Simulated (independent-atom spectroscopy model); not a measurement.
# DyGe₂Rh₂: ion backscattering

Material: DyGe₂Rh₂, density 9.839 g/cm³ (from a DFT-relaxed cell). Simulated ion backscattering from a thin film (Rutherford cross sections with L'Ecuyer screening, mean atomic weights, no energy loss or resonances); ideal resolution, and atoms about as light as the ion give no peak.

Input settings:

```yaml
task: "rbs"
elements: ["Dy", "Ge", "Rh"]
counts: [1, 2, 2]
density: 9.839   # g/cm^3
ion: "H"
ion_energy: 0.1   # MeV
scattering_angle: 170   # deg
```

Conditions: 0.1 MeV ¹H ions, scattering angle 170°.

```csv
energy (keV),assignment,relative intensity,kinematic factor,cross section (b/sr)
94.6,Ge,51.4,0.9464,128
96.2,Rh,98.6,0.9619,245
97.6,Dy,100.0,0.9757,498
```
